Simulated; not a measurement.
Input:

Input:
```yaml
crystal:
  lattice:
    - [0.0, 2.1678209725, 2.1678209725]
    - [2.1678209725, 0.0, 2.1678209725]
    - [2.1678209725, 2.1678209725, 0.0]
  atoms:
    - { symbol: N, position: [0.0, 0.0, 0.0] }
    - { symbol: Mo, position: [0.5, 0.5, 0.5] }
kpoints:
  mp_grid: { grid: [16, 16, 16] }
basis: { xc_grid: 2 }
hamiltonian:
  xc: pbe
  pseudopotentials: { kind: paw }
scf:
  occupations: { method: gaussian, width: 0.05 }
relax:
  f_tol: 0.01
  max_steps: 60
  cell: { stress_tol: 0.03 }
output: { eigenvalues: true }
```

Output (shortened):

```
Pseudopotential: N, paw, valence charge 5
Pseudopotential: Mo, paw, valence charge 14
Functional definition: PBE
Crystal: 2 atoms, lattice volume = 20.375 Å³
Basis set: ecut = 420 eV, 411 PW (Γ), exchange–correlation on 48×48×48 points (8 copies of the dense FFT grid, shifted against one another)
Bands: 14, of which v1, the nominal top of the filled ones, is band 10 counted from 1 (9 counted from 0)
Symmetry: 48 space group operations
Space group: Fm-3m (ITA 225), of the structure as read, at distance tolerance 2.7e-5 Å
k-points: 145 of 4096
SCF iter   1: F=—  HF=-5340.050524 eV  |F-HF|=—  |Δ(HF+E_count)|=         —  Δρ=2.79e-3  dr2=8.92e-4  ethr=1.77e-3  ⟨swp⟩=5.1  Hψ=10586  notcnv=0
preconditioner: auto → none
SCF iter   2: F=—  HF=-5340.051074 eV  |F-HF|=—  |Δ(HF+E_count)|=   5.50e-4  Δρ=1.80e-3  dr2=4.99e-4  ethr=4.70e-6  ⟨swp⟩=2.3  Hψ=3982  notcnv=0
SCF iter   3: F=—  HF=-5340.051289 eV  |F-HF|=—  |Δ(HF+E_count)|=   2.15e-4  Δρ=4.04e-4  dr2=1.55e-5  ethr=2.63e-6  ⟨swp⟩=2.1  Hψ=2632  notcnv=0
SCF iter   4: F=—  HF=-5340.051284 eV  |F-HF|=—  |Δ(HF+E_count)|=   5.10e-6  Δρ=1.14e-4  dr2=1.12e-6  ethr=8.16e-8  ⟨swp⟩=2.0  Hψ=3347  notcnv=0
iter 5 did not close the SCF: its close was put off for the readings that it lacked (scf_convergence_deferred on its scf_iter line)
SCF iter   5: F=-5340.051284 eV  HF=-5340.051284 eV  |F-HF|=3.35e-8  |Δ(HF+E_count)|=   9.19e-7  Δρ=2.02e-5  dr2=6.39e-8  ethr=5.91e-9  ⟨swp⟩=2.0  Hψ=3337  notcnv=0
SCF iter   6: F=-5340.051284 eV  HF=-5340.051285 eV  |F-HF|=3.47e-9  |Δ(HF+E_count)|=   9.58e-9  Δρ=7.68e-6  dr2=5.03e-9  ethr=3.36e-10  ⟨swp⟩=3.8  Hψ=7595  notcnv=0
SCF 1 converged in 6 iterations: F = -5340.051284 eV  dr2 = 5.03e-9
relax step   1: F+E_penalty+E_count = -5340.05128450 eV  Δ(F+E_penalty+E_count) = +0.000e0 eV  max|allowed force component| = 0.0 eV/Å  Δτ_max = 0.0000 Å  P = -0.138 GPa  Ω = 20.375 Å³  (6 SCF iters, dr2 threshold 1.00e-7 eV, accepted)
Crystal: 2 atoms, lattice volume = 20.365 Å³
iter 1 solved again at ethr=1.91e-8 eV; its pass at ethr=3.10e-3 eV (dr2=3.62e-6 eV) is discarded
SCF iter   1: F=—  HF=-5340.051320 eV  |F-HF|=—  |Δ(HF+E_count)|=         —  Δρ=1.25e-4  dr2=3.56e-6  ethr=1.91e-8  ⟨swp⟩=2.0  Hψ=11841  notcnv=0
preconditioner: auto → none
SCF iter   2: F=—  HF=-5340.051317 eV  |F-HF|=—  |Δ(HF+E_count)|=   2.39e-6  Δρ=4.96e-5  dr2=6.33e-7  ethr=1.87e-8  ⟨swp⟩=1.1  Hψ=2047  notcnv=0
iter 3 did not close the SCF: its close was put off for the readings that it lacked (scf_convergence_deferred on its scf_iter line)
SCF iter   3: F=-5340.051317 eV  HF=-5340.051317 eV  |F-HF|=5.32e-9  |Δ(HF+E_count)|=   1.38e-7  Δρ=7.04e-6  dr2=8.45e-9  ethr=3.33e-9  ⟨swp⟩=1.5  Hψ=2224  notcnv=0
iter 4 did not close the SCF: its close was put off for the readings that it lacked (scf_convergence_deferred on its scf_iter line)
SCF iter   4: F=-5340.051317 eV  HF=-5340.051317 eV  |F-HF|=1.83e-10  |Δ(HF+E_count)|=   2.24e-9  Δρ=1.44e-6  dr2=3.57e-10  ethr=4.45e-11  ⟨swp⟩=2.8  Hψ=3394  notcnv=0
iter 5 did not close the SCF: its close was put off for the readings that it lacked (scf_convergence_deferred on its scf_iter line)
SCF iter   5: F=-5340.051317 eV  HF=-5340.051317 eV  |F-HF|=2.73e-12  |Δ(HF+E_count)|=  2.73e-12  Δρ=3.14e-7  dr2=9.24e-12  ethr=1.88e-12  ⟨swp⟩=2.5  Hψ=2730  notcnv=0
SCF iter   6: F=-5340.051317 eV  HF=-5340.051317 eV  |F-HF|=9.09e-13  |Δ(HF+E_count)|=  2.73e-12  Δρ=4.08e-8  dr2=2.56e-13  ethr=1.00e-12  ⟨swp⟩=1.0  Hψ=4640  notcnv=0
SCF 2 converged in 6 iterations: F = -5340.051317 eV  dr2 = 2.56e-13
relax step   2: F+E_penalty+E_count = -5340.05131707 eV  Δ(F+E_penalty+E_count) = -3.257e-5 eV  max|allowed force component| = 0.0 eV/Å  Δτ_max = 0.0000 Å  P = +0.024 GPa  Ω = 20.365 Å³  energy of the carried Pulay correction = +2.906e-5 eV  (6 SCF iters, dr2 …
Crystal: 2 atoms, lattice volume = 20.365 Å³
iter 1 solved again at ethr=6.26e-8 eV; its pass at ethr=3.10e-3 eV (dr2=1.19e-5 eV) is discarded
SCF iter   1: F=—  HF=-5340.051306 eV  |F-HF|=—  |Δ(HF+E_count)|=         —  Δρ=1.61e-6  dr2=1.97e-10  ethr=6.26e-8  ⟨swp⟩=3.0  Hψ=15683  notcnv=0
preconditioner: auto → none
SCF iter   2: F=—  HF=-5340.051304 eV  |F-HF|=—  |Δ(HF+E_count)|=   2.02e-6  Δρ=9.43e-7  dr2=5.48e-11  ethr=1.03e-12  ⟨swp⟩=3.3  Hψ=4631  notcnv=0
SCF iter   3: F=—  HF=-5340.051304 eV  |F-HF|=—  |Δ(HF+E_count)|=  7.28e-12  Δρ=5.34e-7  dr2=1.38e-11  ethr=1.00e-12  ⟨swp⟩=1.0  Hψ=2030  notcnv=0
iter 4 did not close the SCF: its close was put off for the readings that it lacked (scf_convergence_deferred on its scf_iter line)
SCF iter   4: F=-5340.051304 eV  HF=-5340.051304 eV  |F-HF|=0.00e0  |Δ(HF+E_count)|=  1.09e-11  Δρ=4.88e-8  dr2=1.21e-13  ethr=1.00e-12  ⟨swp⟩=1.0  Hψ=2030  notcnv=0
iter 5 did not close the SCF: its close was put off for the readings that it lacked (scf_convergence_deferred on its scf_iter line)
SCF iter   5: F=-5340.051304 eV  HF=-5340.051304 eV  |F-HF|=1.82e-12  |Δ(HF+E_count)|=  1.82e-12  Δρ=1.42e-8  dr2=1.88e-14  ethr=1.00e-12  ⟨swp⟩=1.0  Hψ=2030  notcnv=0
iter 6 did not close the SCF: its close was put off for the readings that it lacked (scf_convergence_deferred on its scf_iter line)
SCF iter   6: F=-5340.051304 eV  HF=-5340.051304 eV  |F-HF|=0.00e0  |Δ(HF+E_count)|=    0.00e0  Δρ=2.54e-9  dr2=1.11e-15  ethr=1.00e-12  ⟨swp⟩=1.0  Hψ=2030  notcnv=0
iter 7 did not close the SCF: its close was put off for the readings that it lacked (scf_convergence_deferred on its scf_iter line)
SCF iter   7: F=-5340.051304 eV  HF=-5340.051304 eV  |F-HF|=9.09e-13  |Δ(HF+E_count)|=  9.09e-13  Δρ=1.42e-9  dr2=2.88e-16  ethr=1.00e-12  ⟨swp⟩=1.0  Hψ=2030  notcnv=0
SCF iter   8: F=-5340.051304 eV  HF=-5340.051304 eV  |F-HF|=0.00e0  |Δ(HF+E_count)|=  9.09e-13  Δρ=2.74e-10  dr2=1.42e-17  ethr=1.00e-12  ⟨swp⟩=1.5  Hψ=4745  notcnv=0
SCF 3 converged in 8 iterations: F = -5340.051304 eV  dr2 = 1.42e-17
relax step   3: F+E_penalty+E_count = -5340.05130358 eV  Δ(F+E_penalty+E_count) = +1.349e-5 eV  max|allowed force component| = 0.0 eV/Å  Δτ_max = 0.0000 Å  P = +0.022 GPa  Ω = 20.365 Å³  stress off target by 2.21e-2 GPa  SCF on the basis re-selected at this …
basis re-selected at this cell: Δ(F+E_penalty+E_count) = +1.349e-5 eV, ΔP = -0.002 GPa vs the last step
the relaxation is at rest under the 48 symmetry operations that the run kept from its start: a minimum is not shown …
SCF converged after 8 iterations
Stability not checked: this state was not tested for a lower state beside it, because too few of the mixer's solves of this state at the end of the SCF gave a …
Free energy (F): -5340.051304 eV
Harris-Foulkes:  -5340.051304 eV  (|F-HF|=0.00e0)
Internal energy: -5340.049978 eV  (E = F + TS)
E sigma→0 (E₀):  -5340.050641 eV
Entropy (-TS):   -0.001326 eV (-0.663 meV/atom)
Fermi energy:    21.157942 eV
--- Per-component energies (eV) ---
  E_band       = -19.289546
  E_kinetic    = 573.847754
  E_local      = -874.681134  (includes V_loc(G=0)·N_el)
  E_nonlocal   = 188.479343
  E_hartree    = 280.872289
  E_xc         = -243.939250
  E_vxc        = -306.021436  (∫ρ·V_xc dr)
  E_paw        = -3328.343844  (= ΣΔE_a)
  E_vpaw       = -162.658756  (= ΣTr[D̂ρ^β])
  E_aug_tail   = 0.000106  (compensation charges beyond the density's cutoff)
  E_ewald      = -1936.285240
  E_smearing   = -0.001326  (= −TS)
  E_closure    = 0.000000  (closes the sum)
  Σ components = -5340.051304   (vs F -5340.051304, Δ=0.00e0)
  [band-id]    e_kinetic+e_local+e_nonlocal+2·e_hartree+e_vxc+e_vpaw+e_augmentation_tail = -19.289546   (vs E_band -19.289546, Δ=6.70e-8)
--- Forces (eV/Å), atoms counted from 1 ---
  atom   1  N      0.00000000     0.00000000     0.00000000
  atom   2  Mo     0.00000000     0.00000000     0.00000000
  max |Σ_I F_I| component: 0.0 eV/Å
--- Stress (GPa, compression-positive) ---
        0.022098       0.000000       0.000000
        0.000000       0.022098       0.000000
        0.000000       0.000000       0.022098
  P = ⅓ Tr σ = 0.0221 GPa (0.221 kbar)
--- Band table (eV; the first three rows and the last of 145) ---
  k-point 0: bands = ["-41.2530", "-15.0316", "-15.0316", "-15.0316", "3.1924", "17.8311", "17.8311", "17.8311", "18.3877", "18.3877", "18.3877", "19.9788", "19.9788", "24.5760"]
  k-point 1: bands = ["-41.2494", "-15.0621", "-15.0343", "-15.0343", "3.2733", "17.1934", "17.3240", "17.3240", "18.5611", "18.5611", "18.8123", "20.4895", "20.4895", "24.8114"]
  k-point 2: bands = ["-41.2392", "-15.1483", "-15.0422", "-15.0422", "3.5072", "16.1966", "16.5016", "16.5016", "18.8553", "18.8553", "19.2697", "21.5367", "21.5367", "25.4233"]
  k-point 144: bands = ["-41.1273", "-15.4827", "-15.4827", "-15.3051", "4.6795", "14.1714", "14.6732", "14.6732", "20.4856", "20.4856", "22.6156", "23.5016", "24.5682", "32.6919"]
--- Relaxed structure (2 steps of the walk, 2 accepted, 1 SCFs on fresh bases) ---
  F+E_penalty+E_count = -5340.05130358 eV   max|allowed force component| = 0.0 eV/Å   (the final SCF, on the basis selected at the relaxed cell)
  cell:  # Å, volume = 20.3652 Å³
    - [0.0, 2.1674690411412008, 2.1674690411412008]
    - [2.1674690411412008, 0.0, 2.1674690411412008]
    - [2.1674690411412008, 2.1674690411412008, 0.0]
  atoms:
    - { symbol: N, position: [0.0, 0.0, 0.0] }
    - { symbol: Mo, position: [0.49999999999999994, 0.49999999999999994, 0.49999999999999994] }
```

Cost: roughly 10 core-seconds on shared cores.

The cell is a constructed one: a structure type filled with these elements; the Crystallography Open Database copy checked does not list it. COD files the formula under space group No. 186, so this cell is another polymorph or a model. Whether it is the stable phase at ambient conditions was not checked. The cell was relaxed with PBE under the symmetry of its start; its stability against distortions is not shown here. No spin polarisation was allowed. Spin–orbit coupling is left out wherever it is not named.

Potentials: the later of the program's two PAW sets.

The program is a plane-wave DFT code.
